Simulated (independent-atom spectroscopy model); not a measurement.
**X-ray reflectivity of Ir / GaAs**

Calculated: specular X-ray reflectivity by Parratt recursion with Névot-Croce roughness and Henke factors; no beam divergence or background; θ is the grazing angle of incidence, not 2θ. Photon energy 10000 eV; layers from the top.

| layer | density (g/cm³) | thickness (nm) | roughness of its top (nm) |
| --- | --- | --- | --- |
| Ir | 20.55 | 8.72 | 0.53 |
| GaAs | 5.32 | substrate | 0.7 |

```
θ (°)  log₁₀ R
  0.1    -0.01
 0.15    -0.02
  0.2    -0.03
 0.25    -0.04
  0.3    -0.06
 0.35    -0.09
  0.4    -0.15
 0.45    -0.27
  0.5    -0.54
 0.55    -1.10
  0.6    -2.09
 0.65    -1.89
  0.7    -1.65
 0.75    -1.69
  0.8    -1.91
 0.85    -2.31
  0.9    -2.93
 0.95    -3.23
    1    -2.89
 1.05    -2.74
  1.1    -2.76
 1.15    -2.92
  1.2    -3.21
 1.25    -3.64
  1.3    -4.03
 1.35    -3.94
  1.4    -3.77
 1.45    -3.73
  1.5    -3.80
 1.55    -3.99
  1.6    -4.27
 1.65    -4.61
  1.7    -4.81
 1.75    -4.77
  1.8    -4.71
 1.85    -4.73
  1.9    -4.83
 1.95    -5.02
    2    -5.26
 2.05    -5.50
  2.1    -5.65
 2.15    -5.68
  2.2    -5.70
 2.25    -5.76
  2.3    -5.88
 2.35    -6.05
  2.4    -6.25
 2.45    -6.44
  2.5    -6.58
 2.55    -6.67
```

The reflectivity stays below one half from 0.5° on. Away from its ends the grid shows 4 minima deeper than 0.02 in log₁₀ R, and log₁₀ R is -6.7 at 2.55°.
